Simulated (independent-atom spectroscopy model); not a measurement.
## Ion backscattering of Sr₃SmRhO₆

Material: Sr₃SmRhO₆, density 6.195 g/cm³ (from a DFT-relaxed cell). Calculated for a thin film: kinematic factor at the mean atomic weight, Rutherford cross section in the laboratory frame with L'Ecuyer screening, area = atoms × cross section. Energy loss, isotope splitting and nuclear resonances are left out, resolution is ideal, and atoms about as light as the ion give no peak.

Input settings:

```yaml
task: "rbs"
elements: ["Sr", "Sm", "Rh", "O"]
counts: [3, 1, 1, 6]
density: 6.195   # g/cm^3
ion: "H"
ion_energy: 0.3   # MeV
scattering_angle: 170   # deg
```

Conditions: 0.3 MeV ¹H ions, scattering angle 170°.

```
energy (keV)  assignment  relative intensity  kinematic factor  cross section (b/sr)
       233.6           O                 9.0            0.7786                 0.926
       286.6          Sr               100.0            0.9554                  20.7
       288.6          Rh                46.5            0.9619                  28.8
       292.1          Sm                87.0            0.9738                  53.9
```

Q: How do the shares of the listed intensity compare with the atomic fractions?

A: Sr: 41.2 % of the intensity, 27.3 % of the atoms; Sm: 35.9 % of the intensity, 9.1 % of the atoms; Rh: 19.2 % of the intensity, 9.1 % of the atoms; O: 3.7 % of the intensity, 54.5 % of the atoms. The Rutherford cross section grows roughly as Z².
